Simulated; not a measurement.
LaAl₂Si₂:
```
CELL_PARAMETERS angstrom
      4.22606     0.00000     0.00000
     -2.11303     3.65988     0.00000
      0.00000     0.00000     7.04149
ATOMIC_POSITIONS crystal
  La 0.00000 0.00000 0.00000
  Al 0.33333 0.66667 0.63433
  Al 0.66667 0.33333 0.36567
  Si 0.33333 0.66667 0.27481
  Si 0.66667 0.33333 0.72519
```

Relaxed with the unnamed program at the r²SCAN level (PAW). Indices refer to the conventional cell of P-3m1, a = 4.226 Å, b = 4.226 Å, c = 7.041 Å, α = 90.00°, β = 90.00°, γ = 120.00°.

### Question
Simulate the powder diffraction pattern (Ag Kα, λ = 0.560885 Å; lines above 1 %) up to 2θ = 30°.

### Answer
Simulated powder pattern, Ag Kα, λ = 0.560885 Å (kinematic, ideal powder, no thermal factors, no anomalous dispersion; the 30 strongest lines at most, above 1 %, up to 2θ = 30°):

```json
[
 {"2θ (°)": "4.57", "d (Å)": "7.041", "I/Imax (%)": "29", "hkl": "(0001)"},
 {"2θ (°)": "8.79", "d (Å)": "3.660", "I/Imax (%)": "15", "hkl": "(1 0 -1 0)"},
 {"2θ (°)": "9.14", "d (Å)": "3.521", "I/Imax (%)": "4.0", "hkl": "(0002)"},
 {"2θ (°)": "9.91", "d (Å)": "3.247", "I/Imax (%)": "100", "hkl": "(0 1 -1 1)+(1 0 -1 1)"},
 {"2θ (°)": "12.69", "d (Å)": "2.537", "I/Imax (%)": "61", "hkl": "(0 1 -1 2)+(1 0 -1 2)"},
 {"2θ (°)": "13.72", "d (Å)": "2.347", "I/Imax (%)": "12", "hkl": "(0003)"},
 {"2θ (°)": "15.25", "d (Å)": "2.113", "I/Imax (%)": "40", "hkl": "(1 1 -2 0)"},
 {"2θ (°)": "15.93", "d (Å)": "2.024", "I/Imax (%)": "9.4", "hkl": "(1 1 -2 1)"},
 {"2θ (°)": "16.32", "d (Å)": "1.976", "I/Imax (%)": "16", "hkl": "(1 0 -1 3)+(0 1 -1 3)"},
 {"2θ (°)": "17.63", "d (Å)": "1.830", "I/Imax (%)": "2.8", "hkl": "(2 0 -2 0)"},
 {"2θ (°)": "17.81", "d (Å)": "1.812", "I/Imax (%)": "4.7", "hkl": "(1 1 -2 2)"},
 {"2θ (°)": "18.22", "d (Å)": "1.771", "I/Imax (%)": "20", "hkl": "(2 0 -2 1)+(0 2 -2 1)"},
 {"2θ (°)": "18.33", "d (Å)": "1.760", "I/Imax (%)": "2.1", "hkl": "(0004)"},
 {"2θ (°)": "19.89", "d (Å)": "1.624", "I/Imax (%)": "17", "hkl": "(2 0 -2 2)+(0 2 -2 2)"},
 {"2θ (°)": "20.36", "d (Å)": "1.586", "I/Imax (%)": "11", "hkl": "(0 1 -1 4)+(1 0 -1 4)"},
 {"2θ (°)": "20.57", "d (Å)": "1.570", "I/Imax (%)": "24", "hkl": "(1 1 -2 3)"},
 {"2θ (°)": "22.41", "d (Å)": "1.443", "I/Imax (%)": "6.5", "hkl": "(0 2 -2 3)+(2 0 -2 3)"},
 {"2θ (°)": "23.39", "d (Å)": "1.383", "I/Imax (%)": "2.4", "hkl": "(2 1 -3 0)"},
 {"2θ (°)": "23.85", "d (Å)": "1.357", "I/Imax (%)": "18", "hkl": "(1 2 -3 1)+(2 1 -3 1)"},
 {"2θ (°)": "23.93", "d (Å)": "1.353", "I/Imax (%)": "5.9", "hkl": "(1 1 -2 4)"},
 {"2θ (°)": "24.64", "d (Å)": "1.314", "I/Imax (%)": "8.5", "hkl": "(0 1 -1 5)+(1 0 -1 5)"},
 {"2θ (°)": "25.16", "d (Å)": "1.287", "I/Imax (%)": "17", "hkl": "(1 2 -3 2)+(2 1 -3 2)"},
 {"2θ (°)": "25.54", "d (Å)": "1.269", "I/Imax (%)": "5.7", "hkl": "(2 0 -2 4)+(0 2 -2 4)"},
 {"2θ (°)": "26.58", "d (Å)": "1.220", "I/Imax (%)": "7.7", "hkl": "(3 0 -3 0)"},
 {"2θ (°)": "26.98", "d (Å)": "1.202", "I/Imax (%)": "2.1", "hkl": "(3 0 -3 1)+(0 3 -3 1)"},
 {"2θ (°)": "27.22", "d (Å)": "1.192", "I/Imax (%)": "7.2", "hkl": "(2 1 -3 3)+(1 2 -3 3)"},
 {"2θ (°)": "27.69", "d (Å)": "1.172", "I/Imax (%)": "3.3", "hkl": "(1 1 -2 5)"},
 {"2θ (°)": "29.07", "d (Å)": "1.118", "I/Imax (%)": "5.3", "hkl": "(1 0 -1 6)+(0 1 -1 6)"},
 {"2θ (°)": "29.11", "d (Å)": "1.116", "I/Imax (%)": "5.0", "hkl": "(2 0 -2 5)+(0 2 -2 5)"},
 {"2θ (°)": "29.88", "d (Å)": "1.088", "I/Imax (%)": "6.9", "hkl": "(1 2 -3 4)+(2 1 -3 4)"}
]
```

The first step of the workflow began from a Materials Project structure, measured or hypothetical; the Crystallography Open Database copy checked does not list it. Its standing as an ambient phase is unchecked. The cell was relaxed with r²SCAN under the symmetry of its start; whether a distortion lowers the energy is not shown. Spin–orbit coupling is left out wherever it is not named.

Potentials: the earlier of the program's two PAW sets.
